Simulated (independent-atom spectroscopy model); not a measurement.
# Microprobe k-ratios of Lu₆Pb₅

Material: Lu₆Pb₅, density 11.631 g/cm³ (from a DFT-relaxed cell). Simulated microprobe data: single-scattering Monte Carlo (8000 tracks, Dirac elastic cross sections, Joy-Luo stopping), k-ratios against notional pure-element standards, absorption on the way out, no fluorescence or Coster-Kronig feeding. H to Be give no line.

Input settings:

```yaml
task: "epma"
elements: ["Lu", "Pb"]
counts: [6, 5]
density: 11.631   # g/cm^3
beam_energy: 25.0   # keV
take_off_angle: 40   # deg
```

Beam 25 keV at normal incidence, take-off angle 40°.

```
 line  mass share (%)  k-ratio  k / mass fraction  escaping fraction  mean depth (nm)
Lu Lα            50.3    0.505               1.00               0.90              290
Pb Mα            49.7    0.320               0.64               0.39              360
```

Run: 1.1 s of CPU time on 1 thread of Intel(R) Xeon(R) Processor @ 2.60GHz (shared host), peak memory 0.87 GiB. The time includes the standards where they had not yet been cached.
